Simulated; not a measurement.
Consider the following.

MgAl₃N₃O:
Space group Pm (No. 6); a = 5.0449 Å, b = 3.1542 Å, c = 5.4960 Å, α = 90.00°, β = 90.12°, γ = 90.00°

```json
[
 {"atom": "Mg", "site": "1a", "symmetry": "m", "x": "0.4898", "y": "0.0000", "z": "0.3342"},
 {"atom": "Al", "site": "1b", "symmetry": "m", "x": "0.0148", "y": "0.5000", "z": "0.1542"},
 {"atom": "O", "site": "1a", "symmetry": "m", "x": "0.9052", "y": "0.0000", "z": "0.3343"},
 {"atom": "N", "site": "1b", "symmetry": "m", "x": "0.3708", "y": "0.5000", "z": "0.1511"},
 {"atom": "Al", "site": "1b", "symmetry": "m", "x": "0.4866", "y": "0.5000", "z": "0.8357"},
 {"atom": "Al", "site": "1a", "symmetry": "m", "x": "0.0073", "y": "0.0000", "z": "0.6779"},
 {"atom": "N", "site": "1b", "symmetry": "m", "x": "0.8724", "y": "0.5000", "z": "0.8310"},
 {"atom": "N", "site": "1a", "symmetry": "m", "x": "0.3730", "y": "0.0000", "z": "0.6817"}
]
```

This is the PBEsol-relaxed structure.

Question: All from DFT-PBEsol with PAW potentials, unless another level is named. Predict the band gap.

Answer: 1.80 eV (direct).

Question: Give the hole effective mass.

Answer: 0.36, 7.6, 21 mₑ (principal values).

Question: And the electron effective mass?

Answer: 0.27, 0.29, 0.29 mₑ (principal values).

Question: And the valence-band maximum?

Answer: at Γ.

The start of the workflow was typed in or built on a structure type; neither database checked (COD, Materials Project) lists it. Whether it is the stable phase at ambient conditions was not checked. The PBEsol relaxation kept the symmetry of its start; its stability against distortions is not shown here.

Potentials: the earlier of the program's two PAW sets. The files were generated under PBE; for other functionals the program regenerates the frozen cores, and for LDA and PBEsol the local potential too.
